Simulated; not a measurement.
The cell whose phonons are given is a generated cell of BiB: the first start was made by placing the elements on the sites of a structure type, and the end was not matched to a known phase here, so it may be hypothetical.

Phonons of a relaxed structure of BiB by density-functional perturbation theory (low response-accuracy setting, no LO–TO term) at Γ and zone-boundary points with q components 0 or ½ of the primitive reciprocal vectors. All values below come from r2SCAN (plane waves to 500 eV, PAW, scalar-relativistic). Γ-centred k-mesh 8×8×8, Fermi–Dirac smearing 0.05 eV. The values are rounded to 5 cm⁻¹; in metals and narrow-gap cells they move by 10 % and more with mesh and smearing.

```
CELL_PARAMETERS angstrom
      0.00000     2.74524     2.74524
      2.74524     0.00000     2.74524
      2.74524     2.74524     0.00000
ATOMIC_POSITIONS crystal
  Bi 0.75000 0.75000 0.75000
  B  0.00000 0.00000 0.00000
```

Space group F-43m (No. 216), zinc blende type.

```tsv
q	wavenumbers (cm⁻¹; i marks imaginary)
Γ	0 (×3), 535 (×3)
L (½, 0, 0)	65 (×2), 155, 515 (×2), 550
X (½, ½, 0)	85 (×2), 160, 490 (×2), 565
```

Task: What do these wavenumbers say about the structure?

Result: No instability shows at these points (nothing beyond 15i cm⁻¹, the threshold used here). Other wavevectors were not sampled, so this does not prove stability.

No spin polarisation in the result.
